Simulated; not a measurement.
B:
Space group R-3m, hexagonal axes (No. 166); a = 4.8764 Å, b = 4.8764 Å, c = 12.4994 Å, α = 90.00°, β = 90.00°, γ = 120.00°

```json
[
 {"atom": "B", "site": "18h", "symmetry": ".m", "x": "0.2379", "y": "0.1189", "z": "0.1083"},
 {"atom": "B", "site": "18h", "symmetry": ".m", "x": "0.1973", "y": "0.3945", "z": "0.0243"}
]
```
(The calculation used a cell of 12 atoms; values per cell refer to that cell.)

Relaxed at zero pressure with PBEsol (plane waves, PAW).

### Question
The volume is lowered by 9 % and shape and atoms relax at that volume. What pressure results, and how do the axes share the change?

### Answer
24.5 GPa; a -3.2 %, b -3.2 %, c -2.9 %; the energy rises by 46 meV/atom.

### Question
The gap sampled on the k-mesh is 1.36 eV before. And after?

### Answer
0.90 eV.

### Question
Give the new structure.

### Answer

Space group R-3m, hexagonal axes (No. 166); a = 4.721 Å, b = 4.721 Å, c = 12.136 Å, α = 90.00°, β = 90.00°, γ = 120.00°

| atom | site | symmetry | x | y | z |
|---|---|---|---|---|---|
| B | 18h | .m | 0.2400 | 0.1200 | 0.1081 |
| B | 18h | .m | 0.1996 | 0.3992 | 0.0250 |

The phase is kept; no other phase was compared at this pressure.

Symmetry was held in the PBEsol relaxation.

Potentials: the later of the program's two PAW sets.
